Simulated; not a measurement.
# Structures of Cu3B: which is lowest?

Plane-wave DFT with scalar-relativistic PAW potentials, cutoff 420 eV, Γ-centred meshes chosen by cell and gap, Gaussian smearing with energies taken to zero width. Every cell was relaxed (cell and atoms) in a run of its own, within the symmetry of its start. Functional: PBEsol.

Relaxed structures (starts from databases or built by putting these elements on another compound's sites):
A. Fm-3m, 4 atoms in the computed cell, a = 5.425 Å; sites (symmetry × multiplicity) B m-3m × 4, Cu -43m × 8 + m-3m × 4; start: built
B. Pm-3m, 4 atoms in the computed cell, a = 3.414 Å; sites (symmetry × multiplicity) B m-3m × 1, Cu 4/mm.m × 3; start: built
C. Pmmn, 8 atoms in the computed cell, a = 3.675 Å, b = 4.769 Å, c = 4.635 Å; sites (symmetry × multiplicity) B mm2 × 2, Cu m.. × 4 + mm2 × 2; start: built

Task: Rank them by energy. Could pressure change the order?

Result:
| structure | group | E − E(lowest) (meV/atom) | V (Å³/atom) | gap on mesh (eV) |
| --- | --- | --- | --- | --- |
| C | Pmmn | 0.0 | 10.15 | 0.00 |
| B | Pm-3m | 48 | 9.95 | 0.00 |
| A | Fm-3m | 71 | 9.98 | 0.00 |

C is lowest, 48 meV/atom under B. The two lowest differ in volume by under 3 %, too little for a first-order estimate of what pressure does to that pair (other pairs aren't weighed here); with rigid cells even 3 % in favour of the higher one would need about 25 GPa. Other structures may lie lower than all of these, and vibrations aren't counted.

Time and hardware: 3 timed runs behind this (PBEsol cell relaxation; inputs of 4 to 8 atoms) took 23 s to 2.2 min of wall time each, on 1 to 2 threads of Arm Neoverse V2. Launch command of the longest: `dft run input.yaml --threads 2 --pin off --max-ram 5120MiB --backend cpu --events-out ev --progress --plain --runs-dir out`. The hosts were shared, and the program was a development build.
